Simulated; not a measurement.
# Structure search for Be2CdS

Method: DFT PBE, scalar-relativistic, plane waves, PAW. All cells share a 420 eV cutoff and Γ-centred k meshes spaced at most about 0.3 Å⁻¹ (about 0.25 or finer for metals, 2π included). No spin polarisation.

Formation energies are uncorrected and refer to the elements' standard structures at the same level.

These are static total energies at zero pressure. Larger cells and other orderings weren't all tried, so the list isn't exhaustive. The reference form of S is held partly by dispersion forces, which this level lacks.

Invented guesses were relaxed alike, and ends that match in structure were merged. ΔE counts from the first row. Coordination counts Be or Cd atoms around S (for each partner element, those within 1.25 times its shortest distance or 1.15 times the sum of covalent radii, where it is the nearest in units of that sum or under 1.3; a plus sign parts groups by distance over the sum of covalent radii). The ends were matched against large subsets of the Crystallography Open Database and the Materials Project, so a missing match doesn't prove that a structure is unreported.

```csv
#,reached from,type and space group,atoms,Å³/atom,coordination,ΔE (meV/atom),gap on mesh (eV),in databases
1,Ga2BiAs type (P-4m2),P-4m2 (No. 115),4,17.4,S 4,0,0.00,no match
2,Mn2SbAs type (P-6m2),P-6m2 (No. 187),4,14.5,S 6,84,0.00,no match
3,Ti2AlC type (P6_3/mmc),P6_3/mmc (No. 194),8,14.5,S 6,110,0.00,no match
4,CuNiSb2 type (P-3m1),P-3m1 (No. 164),4,15.0,S 6,210,0.00,no match
5,NaCeS2 type (P4/mmm),P4/mmm (No. 123),4,15.4,S 4+2,372,0.00,no match
6,random cell,Fmmm (No. 69),4,17.2,S 2+6,545,0.00,no match
7,random cell,P6/mmm (No. 191),4,19.7,S 2,802,0.00,no match
```

The lowest: Space group P-4m2 (No. 115), tetragonal, a = 3.216 Å, c = 6.717 Å. Around Be lie 2 S at 2.03 Å and 2 Cd at 2.65 Å; Cd has 4 Be at 2.65 Å and 4 Cd at 3.22 Å; S has 4 Be at 2.03 Å. Its energy over the elements is −0.03 eV/atom. The formation energy is too near zero to say whether this cell lies below the elements. An observed structure of this formula, if there is one, may be missing.

Space group P-4m2 (No. 115). a = 3.216 Å, b = 3.216 Å, c = 6.717 Å, α = 90.00°, β = 90.00°, γ = 90.00°
```tsv
atom	site	symmetry	x	y	z
Be	2g	2mm.	0.5000	0.0000	0.6856
Cd	1a	-4m2	0.0000	0.0000	0.0000
S	1c	-4m2	0.5000	0.5000	0.5000
```

The second: Space group P-6m2 (No. 187), hexagonal, a = 3.158 Å, c = 6.704 Å. Be is surrounded by 3 S at 2.20 Å, 1 Be at 2.46 Å and 3 Cd at 2.80 Å; around Cd lie 6 Be at 2.80 Å and 6 Cd at 3.16 Å; around S lie 6 Be at 2.20 Å. Counting Be or Cd atoms around S, the first has S 4 and the second has S 6. Cells relaxed within their symmetry can be saddle points.

Space group P-6m2 (No. 187). a = 3.158 Å, b = 3.158 Å, c = 6.704 Å, α = 90.00°, β = 90.00°, γ = 120.00°
```
atom  site  symmetry       x       y       z
  Be    2h       3m.  0.3333  0.6667  0.8163
  Cd    1b      -6m2  0.0000  0.0000  0.5000
   S    1e      -6m2  0.6667  0.3333  0.0000
```

Some structure types and database cells were kept out of the candidates from the start, so a known form may be missing.
